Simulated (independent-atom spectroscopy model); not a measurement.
## Simulated characterisation of Lu

Density 9.785 g/cm³ (from a cell in the Crystallography Open Database); formula mass 175 g/mol; mass fractions Lu 100.0 %.

**Photoelectron survey.** Simulated without chemical shifts from Dirac-Slater cross sections, dipole angular factors and TPP-2M paths; analyser transmission is flat. The TPP-2M gap parameter is set to 0, which shortens the paths if the solid is an insulator. At this photon energy non-dipole terms are ignored and TPP-2M is extrapolated. Listed are full shells bound by more than 14 eV, with kinetic energy above 150 eV and area above 1 % of the strongest (a doublet is listed only if both partners pass the cuts on binding and kinetic energy, and then whole if its stronger partner passes 1 %); Auger lines and the 2s levels of N, O and F are left out, and shallow levels are bands in real solids.

Conditions: photon energy 9251.7 eV, 54.7° between source and analyser.

Peaks as binding energy (eV) (assignment, relative intensity): 26.7 (Lu 5p3/2, 3.4), 33.6 (Lu 5p1/2, 2.2), 57.3 (Lu 5s, 2.7), 196.3 (Lu 4d5/2, 13.0), 206.1 (Lu 4d3/2, 9.9), 359.2 (Lu 4p3/2, 25.9), 412.4 (Lu 4p1/2, 15.5), 506.8 (Lu 4s, 15.2), 1589.0 (Lu 3d5/2, 58.5), 1639.0 (Lu 3d3/2, 43.9), 2024.0 (Lu 3p3/2, 100.0), 2264.0 (Lu 3p1/2, 57.1), 2491.0 (Lu 3s, 48.2).

**Photon attenuation.** Calculated by the mixture rule from the Elam, Ravel and Sieber tables (narrow beam).

```tsv
hν (keV)	μ/ρ (cm²/g)	half-value layer (mm)	photo (%)	coherent (%)	incoherent (%)
1.74	3762	0.000188	99.7	0.3	0.0
10	221.1	0.00320	98.1	1.9	0.0
17.48	83.57	0.00848	97.2	2.7	0.1
20	58.83	0.0120	96.6	3.3	0.1
40	9.472	0.0748	91.1	7.9	1.0
59.54	3.362	0.211	85.0	11.9	3.1
80	7.161	0.0989	95.1	3.5	1.5
140.5	1.690	0.419	88.6	5.5	5.9
155	1.321	0.536	86.6	5.9	7.4
359	0.2148	3.30	55.8	7.8	36.4
```
